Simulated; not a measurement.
Energies of structures of SnS2 at several levels, each column relative to the first row (P-3m1, hP3, CdI2 type, non-magnetic), in eV/atom. Geometries are relaxed with PBEsol (plane waves to 420 eV, PAW, scalar-relativistic) unless a column says relaxed; all runs are the program, PAW (cutoffs: HSE06 on this geometry 420 eV). Columns compare only within themselves.

```tsv
structure	PBEsol	HSE06 on this geometry
P-3m1, hP3, CdI2 type, non-magnetic	0.000	0.00
Pnnm, oP6, AFLOW prototype AB2_oP6_58_a_g (as in Fe2C), non-magnetic	+0.150	…
P4₂/mnm, tP6, rutile type, non-magnetic	+0.18	…
I4₁/amd, tI12, anatase type, non-magnetic	+0.213	…
```

Problem. Complete the blanks.

Solution. 
- Pnnm, oP6, AFLOW prototype AB2_oP6_58_a_g (as in Fe2C), non-magnetic, HSE06 on this geometry: +0.17
- P4₂/mnm, tP6, rutile type, non-magnetic, HSE06 on this geometry: +0.19
- I4₁/amd, tI12, anatase type, non-magnetic, HSE06 on this geometry: +0.20

At HSE06 on this geometry the lowest of those computed is still P-3m1, hP3, CdI2 type, non-magnetic. HSE06 energies come from a coarser k-mesh.

 4 generated cells of layers, chains or molecules, poorly bound without dispersion, are left out. Each run could gain symmetry but not lose that of its start, so entries can be saddle points. From databases, or of a type measured for this composition: P-3m1, hP3, CdI2 type, non-magnetic; the others are generated cells (placed on structure types, drawn at random, substituted or restacked) that were not matched to a known phase here. Each structure is listed in the lowest spin state found for it. Static energies at zero pressure. No spin polarisation in the result. Without a van der Waals term the distances between weakly bound units are poorly fixed.
